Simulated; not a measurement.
EuSiPt:
```
EuSiPt
1.0
    6.41902     0.00000     0.00000
    0.00000     6.41902     0.00000
    0.00000     0.00000     6.41902
Eu Si Pt
4 4 4
Direct
  0.87383   0.37383   0.12617
  0.62617   0.62617   0.62617
  0.37383   0.12617   0.87383
  0.12617   0.87383   0.37383
  0.16493   0.66493   0.83507
  0.33507   0.33507   0.33507
  0.66493   0.83507   0.16493
  0.83507   0.16493   0.66493
  0.58385   0.08385   0.41615
  0.91615   0.91615   0.91615
  0.08385   0.41615   0.58385
  0.41615   0.58385   0.08385
```
The run started spin-polarised and ended ferromagnetic.

Relaxed with r²SCAN. Special points in fractions of this cell's reciprocal vectors: Γ (0.000, 0.000, 0.000); X (0.000, 0.500, 0.000); M (0.500, 0.500, 0.000); R (0.500, 0.500, 0.500); X1 (0.500, 0.000, 0.000).

**Question.** List the band energies nearest the Fermi level at these points for r²SCAN in a plane-wave PAW code.

**Answer.** In eV from the Fermi level; about four levels below and three above (degenerate sets whole), none deeper than 8.9 eV; points with the same levels are listed once.

| k | below | above |
|---|---|---|
| Γ ↑ | -0.15 -0.15 -0.15 -0.12 -0.12 | 0.56 0.56 0.56 |
| X ↑ | -0.15 -0.15 -0.09 -0.09 | 0.32 0.32 0.76 0.76 |
| M ↑ | -0.16 -0.16 -0.14 -0.14 | 0.44 0.44 1.76 1.76 |
| R ↑ | -0.21 -0.21 -0.21 -0.21 | 0.37 0.37 0.37 0.37 |
| Γ ↓ | -1.24 -1.24 -1.24 -1.19 -0.48 -0.48 | 0.85 0.85 0.85 |
| X ↓ | -1.21 -1.21 -0.86 -0.86 | 0.54 0.54 1.27 1.27 |
| M ↓ | -1.27 -1.27 -1.08 -1.08 | 0.83 0.83 1.99 1.99 |
| R ↓ | -2.94 -2.94 -2.94 -2.94 | 0.47 0.47 0.47 0.47 |

Space group P2_13. The workflow started from a Materials Project entry (that database holds measured and hypothetical structures alike); the Crystallography Open Database copy checked does not list it. With Si and Pt taken as one species the cell has the higher symmetry P4_332. Its standing as an ambient phase is unchecked. Symmetry was held in the r²SCAN relaxation; its stability against distortions is not shown here. Magnetic state: ferromagnetic, chosen from 2 collinear starts compared on coarse meshes (ties went to the first, and starts can fall back to one state), not a proven ground state. Caveat: open 4f shells can settle in a state that is not the lowest. Other orbital occupations within this spin state were not tried. No Hubbard U is applied. Scalar-relativistic: spin–orbit coupling is off unless named, which matters more the heavier the elements.

Potentials: the later of the program's two PAW sets.
